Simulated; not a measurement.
hypothetical HfSi2 (fluorite)

```
CELL_PARAMETERS angstrom
      0.00000     3.09147     3.09147
      3.09147     0.00000     3.09147
      3.09147     3.09147     0.00000
ATOMIC_POSITIONS crystal
  Hf 0.00000 0.00000 0.00000
  Si 0.25000 0.25000 0.25000
  Si 0.75000 0.75000 0.75000
```

The slice is a {100} plane (indices of the conventional cell) through the point (0.750, 0.750, 0.750) (fractional), spanned by u = [100] and v = [0 1 -1] in vectors of this cell: u (4.37 Å) and v (4.37 Å, at 90° to u). It covers one period; positions are fractions (u, v).

These are PBEsol (plane waves to 420 eV, PAW, scalar-relativistic) values and carry that method's errors. k mesh 13×13×13. Near the nuclei the fields are pseudised (PAW); where an atom keeps semicore shells as valence, they peak there. HfSi2 is run without spin polarisation. HfSi2 was placed on the fluorite prototype; in this space group it isn't among the measured cells at hand, so it is a hypothetical phase, unless it forms under other conditions. HfSi2 was relaxed with its symmetry unable to fall. Spin-orbit coupling is left out, though Hf is heavy.

Sketch the electrostatic potential energy of an electron, from the cell's mean on this plane as a map.


```
|xxxxxxxxxx..**%%%%%%%%%%%%%%**..xxxxxxxx|
|xxxxxxxxxx--%%@@@@%%%%%%@@@@%%--xxxxxxxx|
|xxxxxxxx  **@@@@@@%%%%%%@@@@@@**  xxxxxx|
|xxxxxx  **@@@@@@%%******%%@@@@@@**  xxxx|
|  ..--**@@@@@@**--..  ..--**@@@@@@**--..|
|****%%@@@@@@**  xxxxxxxxxx  **@@@@@@%%**|
|%%%%@@@@@@**  xxxxxxxxxxxxxx  **@@@@@@%%|
|%%%%@@@@%%--xxxxxxxxxxxxxxxxxx--%%@@@@%%|
|%%%%%%%%**..xxxxxxxxxxxxxxxxxx..**%%%%%%|
|##%%%%%%**  xxxxxxxxxxxxxxxxxx  **%%%%%%|
|%%%%%%%%**..xxxxxxxxxxxxxxxxxx..**%%%%%%|
|%%%%@@@@%%--xxxxxxxxxxxxxxxxxx--%%@@@@%%|
|%%%%@@@@@@**  xxxxxxxxxxxxxx  **@@@@@@%%|
|****%%@@@@@@**  xxxxxxxxxx  **@@@@@@%%**|
|  ..--**@@@@@@**--..  ..--**@@@@@@**--..|
|xxxxxx  **@@@@@@%%******%%@@@@@@**  xxxx|
|xxxxxxxx  **@@@@@@%%%%%%@@@@@@**  xxxxxx|
|xxxxxxxxxx--%%@@@@%%%%%%@@@@%%--xxxxxxxx|
|xxxxxxxxxx..**%%%%%%%%%%%%%%**..xxxxxxxx|
|xxxxxxxxxx  **%%%%%%##%%%%%%**  xxxxxxxx|
```
Scale: ten equal steps from 1.86 (start of ' ') to 7.83 (end of '@'), in the order ' .:-=+*#%@'. Values: electrostatic potential energy of an electron, from the cell's mean, in eV. The map has 20 points along u (two characters each, u = 0 at the left) and 20 along v (v = 0 in the bottom row). Points within 1 Å of a nucleus are blanked (x), as the pseudised field means little there. The zero, the cell's mean, hangs on the PAW cores.
